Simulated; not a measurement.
## What DFT gives for RbSi

```
CELL_PARAMETERS angstrom
9.05430 0.00000 0.00000
0.00000 4.45400 0.00000
0.00000 0.00000 6.57848
ATOMIC_POSITIONS crystal
Si 0.03800 0.25000 0.62700
Si 0.46200 0.75000 0.12700
Si 0.53800 0.25000 0.87300
Si 0.96200 0.75000 0.37300
Rb 0.17910 0.25000 0.11690
Rb 0.32090 0.75000 0.61690
Rb 0.67910 0.25000 0.38310
Rb 0.82090 0.75000 0.88310
```

Level: PBE, no spin polarisation; 420 eV; 3×6×4 Γ-centred mesh; methfessel-paxton occupations (width 0.0627 eV); the program, fixed geometry.

Question: How is the charge shared?

Answer: Bader charges in e: Rb +0.66, Si -0.66. In the mean Rb gives up most and Si takes most.

Question: Metal or insulator?

Answer: It is a metal, with about 6.1 states/eV a cell as the mean within 0.25 eV of the Fermi level, mostly Si p (89 %).

Question: Which atom feels the largest force, and which way?

Answer: The largest is on Si1 (and as large on other atoms): 2.21 eV/Å, components (-0.91, 0.00, -2.01). It makes 51° with the line to a nearest neighbour, Si4 at 2.87 Å.

Question: Is it stable against the elements?

Answer: 0.45 eV an atom against the elements' usual phases (free molecules for gases, crystals otherwise, with no correction for O₂ or N₂), so at this geometry it isn't bound against them. Relaxing would lower it.

Origin: a known structure type with other elements, at an estimated volume, so it need not be a known compound. Caveats: atoms or cell far from equilibrium.

Time and hardware: the run behind this (8 atoms in its input) took 77 s of wall time on one thread (processor not recorded). The program was a development build.
